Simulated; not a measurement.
GaN in space group I4mm (No. 107; Ga on 2a, N on 2a) at seven volumes, PBEsol (plane waves, PAW), shape and atoms relaxed at each. One row is withheld.

| V (Å³/atom) | P (GPa) |
|---|---|
| 9.156 | 18.97 |
| 9.458 | 12.70 |
| 9.760 | 6.00 |
| 10.062 | 0.00 |
| 10.363 | ? |
| 10.665 | -9.84 |
| 10.967 | -13.76 |

Question: Fit the shown pressures and predict the withheld one.

Answer: P = (3/2)B₀(x^(7/2) − x^(5/2))[1 + (3/4)(B′ − 4)(x − 1)] with x = (V₀/V)^(2/3). Least squares on the six rows gives V₀ = 10.075 Å³/atom, B₀ = 182 GPa, B′ = 2.23. At V = 10.363, x = 0.9814 and P = -4.97 GPa. The run itself gave -5.28 GPa.

The workflow started from a Materials Project entry (that database holds measured and hypothetical structures alike); the Crystallography Open Database copy checked does not list it. It is not the phase usual at ambient conditions (space group No. 186, 216). The PBEsol relaxation kept the symmetry of its start; its stability against distortions is not shown here.

Potentials: the earlier of the program's two PAW sets. The files were generated under PBE; for other functionals the program regenerates the frozen cores, and for LDA and PBEsol the local potential too.
